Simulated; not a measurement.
Hf2CF2:
```yaml
crystal:
  lattice:
    - [3.27453, 0.00000, 0.00000]
    - [-1.63726, 2.83582, 0.00000]
    - [0.00000, 0.00000, 37.00000]
  atoms:
    - { symbol: F, position: [0.33333, 0.66667, 0.43102] }
    - { symbol: Hf, position: [0.66667, 0.33333, 0.46756] }
    - { symbol: C, position: [0.00000, 0.00000, 0.50000] }
    - { symbol: Hf, position: [0.33333, 0.66667, 0.53244] }
    - { symbol: F, position: [0.66667, 0.33333, 0.56898] }
```
The layer is periodic in x and y and isolated along z.

Relaxed with PBE.

**Question.** All from the unnamed program at the PBE level (PAW), unless another level is named. Give the dynamical stability at Γ.

**Answer.** no clearly imaginary mode.

**Question.** Give the highest zone-centre frequency.

**Answer.** 665 cm⁻¹.

Space group P-3m1 (M2XT2 MXene (fcc sites)-type). The layer was typed in or built on a layer type; whether it exists free-standing was not checked. The PBE relaxation kept the symmetry of its start. The run is not spin-polarised. As this level gives no gap, phonon frequencies hold no LO–TO term and depend on the k-mesh and smearing (Fermi–Dirac, 0.1 eV here). Scalar-relativistic: spin–orbit coupling is off unless named, which matters more the heavier the elements.

Potentials: the later of the program's two PAW sets.
